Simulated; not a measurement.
How far is this LuSc3F from the hull?

Level of theory: DFT PBE, scalar-relativistic, plane waves, PAW. Settings: cutoff 420 eV, Γ-centred meshes spaced at most about 0.3 Å⁻¹, and about 0.25 Å⁻¹ or finer for metals (2π included), Gaussian smearing. No spin polarisation.

Formation energies are uncorrected and refer to the elements' standard structures at the same level (F₂ as a molecule).

Temperature and zero-point effects are left out. A magnetic state wasn't ruled out in cells without spin, among them LuSc3F Pm-3m.

The competitors are the elements and 2 reference phases of this chemical system (from databases or known types: LuF3, ScF3), relaxed at the same level; other known phases may be missing.

The candidate was reached from: Pr3SnN type (Pm-3m).

```
Lu Sc F
1.0
     4.71424    0.00000    0.00000
     0.00000    4.71424    0.00000
     0.00000    0.00000    4.71424
Lu Sc F
1 3 1
Cartesian
  2.3571 2.3571 2.3571
  2.3571 0.0000 0.0000
  0.0000 2.3571 0.0000
  0.0000 0.0000 2.3571
  0.0000 0.0000 0.0000
```

The lowest competing mixture at this composition:

```json
{"phase": "Lu", "space group": "-", "source": "element", "share of atoms": "0.1333", "ΔE_f (eV/atom)": "0.000"}
{"phase": "Sc", "space group": "-", "source": "element", "share of atoms": "0.6000", "ΔE_f (eV/atom)": "0.000"}
{"phase": "LuF3", "space group": "P-3m1 (No. 164)", "source": "Materials Project", "share of atoms": "0.2667", "ΔE_f (eV/atom)": "-3.975"}
```

Problem. What are the hull's energy here, the candidate's formation energy and its margin?

Solution. The hull lies at -1.060 eV/atom, the weighted sum of the last column. The candidate has -0.836 eV/atom, which is 0.22 eV/atom above it. The candidate matches no cell in the subsets of the Crystallography Open Database and the Materials Project at hand. The margin is far too high for a likely synthesis. It has the antiperovskite type.
